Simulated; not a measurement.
GeIr:
```xyz
8
Lattice="5.5709 0.0000 0.0000 0.0000 3.5693 0.0000 0.0000 0.0000 6.2877" Properties=species:S:1:pos:R:3 pbc="T T T"
Ge     4.4921     2.6770     3.6341
Ge     1.0788     0.8923     2.6537
Ge     3.8643     0.8923     0.4902
Ge     1.7067     2.6770     5.7976
Ir     5.5637     2.6770     1.3173
Ir     0.0072     0.8923     4.9704
Ir     2.7927     0.8923     4.4612
Ir     2.7783     2.6770     1.8265
```

Relaxed with r²SCAN. Special points in fractions of this cell's reciprocal vectors: Γ (0.000, 0.000, 0.000); X (0.500, 0.000, 0.000); S (0.500, 0.500, 0.000); Y (0.000, 0.500, 0.000); Z (0.000, 0.000, 0.500); U (0.500, 0.000, 0.500); R (0.500, 0.500, 0.500); T (0.000, 0.500, 0.500).

### Question
List the band energies nearest the Fermi level at these points for r²SCAN in a plane-wave PAW code.

### Answer
In eV from the Fermi level; about four levels below and three above (degenerate sets whole), none deeper than 8.9 eV; points with the same levels are listed once.

```
k                    below                above
-  -----------------------  -------------------
Γ  -1.04 -0.71 -0.14 -0.09       1.74 3.30 3.40
X  -1.09 -1.09 -0.88 -0.88  1.66 1.66 3.24 3.24
S  -0.11 -0.11 -0.11 -0.11  2.35 2.35 2.35 2.35
Y  -0.62 -0.62 -0.29 -0.29  1.99 1.99 4.03 4.03
Z  -0.86 -0.86 -0.52 -0.52  2.27 2.27 2.55 2.55
U  -1.95 -1.95 -1.56 -1.56  0.39 0.39 2.58 2.58
R  -0.74 -0.74 -0.74 -0.74  3.86 3.86 3.86 3.86
T  -0.76 -0.76 -0.62 -0.62  1.98 1.98 3.56 3.56
```

Space group Pnma. The workflow started from a Materials Project entry (that database holds measured and hypothetical structures alike); the Crystallography Open Database files this formula in space group No. 62, but the cells were not matched. Whether it is the stable phase at ambient conditions was not checked. The cell keeps a stress of up to 0.2 GPa. The cell was relaxed with r²SCAN under the symmetry of its start; whether a distortion lowers the energy is not shown. No spin polarisation was allowed. Scalar-relativistic: spin–orbit coupling is off unless named, which matters more the heavier the elements.

Potentials: the later of the program's two PAW sets.
